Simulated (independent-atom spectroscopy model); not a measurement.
Simulated: specular X-ray reflectivity by Parratt recursion with Névot-Croce roughness and Henke factors; no beam divergence or background; θ is the grazing angle of incidence, not 2θ. Photon energy 8047.8 eV (λ = 1.5406 Å).

Question: A film of Sn lies on InP (density 4.81 g/cm³, roughness 0.57 nm). What thickness, density and surface roughness give this curve?

(θ (°), log₁₀ R): (0.100, -0.03), (0.150, -0.05), (0.200, -0.07), (0.250, -0.11), (0.300, -0.24), (0.350, -0.55), (0.400, -0.87), (0.450, -1.26), (0.500, -1.70), (0.550, -2.16), (0.600, -2.44), (0.650, -2.49), (0.700, -2.50), (0.750, -2.57), (0.800, -2.72), (0.850, -2.94), (0.900, -3.24), (0.950, -3.60), (1.000, -3.90), (1.050, -3.95), (1.100, -3.87), (1.150, -3.84), (1.200, -3.89), (1.250, -4.03), (1.300, -4.25), (1.350, -4.57), (1.400, -5.02), (1.450, -5.45), (1.500, -5.39), (1.550, -5.17), (1.600, -5.08), (1.650, -5.10), (1.700, -5.22), (1.750, -5.44), (1.800, -5.79), (1.850, -6.35), (1.900, -7.53), (1.950, -7.03), (2.000, -6.50), (2.050, -6.33)

Answer: The curve was made with thickness 9.42 nm, density 6.59 g/cm³ and roughness 0.82 nm. In a fit the fringe spacing fixes the thickness, the fringe contrast, and the critical angle where the film's is the higher one, the density, and the decay at high angle the roughness. Three successive clear minima on this grid, from 1.05° to 1.9°, give λ/(2Δsin θ) ≈ 10 nm without a refraction correction.
